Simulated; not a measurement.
ZrRh (CsCl type, Pm-3m), a = 3.2794 Å, b = 3.2794 Å, c = 3.2794 Å, α = 90.00°, β = 90.00°, γ = 90.00°.

Relaxed with r²SCAN.

Q: Which orbitals make up the states near the Fermi level at the r²SCAN level (PAW)?

A: Within 0.5 eV of the Fermi level: Zr 4d 50 %, Rh 4d 37 %. Projections are on Löwdin-orthogonalised atomic valence shells; empty p or d shells of many metals are not among them.

Q: Tabulate the density of states.

A: States/eV per cell of 2 atoms, in 0.25 eV bins, energy from the Fermi level.

```csv
E (eV),total,Rh 4d,Zr 4d,Rh 5s
-7.50,0.00,0.00,0.00,0.00
-7.25,0.04,0.00,0.00,0.01
-7.00,0.08,0.00,0.00,0.03
-6.75,0.11,0.00,0.00,0.04
-6.50,0.15,0.00,0.00,0.05
-6.25,0.18,0.00,0.00,0.07
-6.00,0.22,0.01,0.01,0.08
-5.75,0.27,0.01,0.01,0.10
-5.50,0.36,0.03,0.03,0.12
-5.25,1.01,0.31,0.27,0.20
-5.00,2.17,0.98,0.58,0.29
-4.75,2.62,1.37,0.68,0.27
-4.50,3.49,2.07,0.86,0.25
-4.25,3.77,2.49,0.88,0.14
-4.00,2.45,1.61,0.63,0.06
-3.75,4.14,3.08,0.86,0.06
-3.50,5.28,4.15,1.00,0.05
-3.25,3.14,2.47,0.57,0.05
-3.00,3.21,2.57,0.46,0.09
-2.75,5.02,4.10,0.57,0.18
-2.50,2.65,1.96,0.40,0.12
-2.25,2.92,2.17,0.45,0.10
-2.00,1.23,0.58,0.38,0.07
-1.75,1.04,0.44,0.35,0.06
-1.50,0.88,0.36,0.30,0.05
-1.25,0.60,0.27,0.17,0.04
-1.00,0.52,0.21,0.19,0.03
-0.75,0.73,0.35,0.28,0.04
-0.50,0.98,0.48,0.41,0.04
-0.25,1.78,0.82,0.76,0.11
0.00,1.91,0.72,0.92,0.11
0.25,2.13,0.67,1.17,0.07
0.50,2.51,0.69,1.51,0.05
0.75,2.66,0.67,1.75,0.05
1.00,2.69,0.55,1.86,0.06
1.25,2.83,0.58,1.94,0.10
1.50,2.81,0.41,2.00,0.16
1.75,1.81,0.22,1.38,0.09
2.00,1.54,0.15,1.29,0.03
2.25,1.27,0.13,1.04,0.03
2.50,0.98,0.11,0.77,0.03
2.75,0.91,0.11,0.70,0.03
3.00,0.93,0.12,0.70,0.03
3.25,1.17,0.15,0.91,0.03
3.50,2.35,0.28,1.95,0.03
3.75,2.67,0.36,2.16,0.04
4.00,2.23,0.33,1.75,0.04
4.25,1.08,0.13,0.80,0.03
4.50,0.58,0.05,0.40,0.03
4.75,0.44,0.03,0.29,0.02
```

The workflow started from an entry of the Crystallography Open Database (COD), which files this formula under 2 space groups. Its standing as an ambient phase is unchecked. The cell was relaxed with r²SCAN under the symmetry of its start; of distortions, only those at the zone centre were tested. The run is not spin-polarised. Spin–orbit coupling is left out wherever it is not named.

Potentials: the later of the program's two PAW sets.
